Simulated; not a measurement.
Si (diamond, Fd-3m) at seven volumes, the unnamed program at the LDA level (PAW), scaled uniformly. One row is withheld.

```
V (Å³/atom)  P (GPa)  gap on the k-mesh (eV)
-----------  -------  ----------------------
17.927         11.14                    0.27
18.518          6.84                    0.33
19.109          3.16                    0.40
19.700          0.01                    0.45
20.291         -2.67                    0.51
20.882         -4.96                    0.55
21.473             ?                       ?
```

**Question.** Fit the shown pressures and predict the withheld one.

**Answer.** Third-order Birch–Murnaghan: P = (3/2)B₀(x^(7/2) − x^(5/2))[1 + (3/4)(B′ − 4)(x − 1)] with x = (V₀/V)^(2/3). Least squares on the six rows gives V₀ = 19.704 Å³/atom, B₀ = 96.58 GPa, B′ = 4.22. At V = 21.473, x = 0.9443 and P = -6.93 GPa. The run itself gave -6.91 GPa.

**Question.** Do the same for the gap.

**Answer.** A parabola in y = ln(V/V₀) gives E_g = 0.45 + (1.8)y + (-2)y² eV; at y = 0.0860 the fit, before its coefficients are rounded, gives 0.60 eV. The run gave 0.60 eV.

The cell was relaxed with LDA under the symmetry of its start.

Potentials: the earlier of the program's two PAW sets. The files were generated under PBE; for other functionals the program regenerates the frozen cores, and for LDA and PBEsol the local potential too.
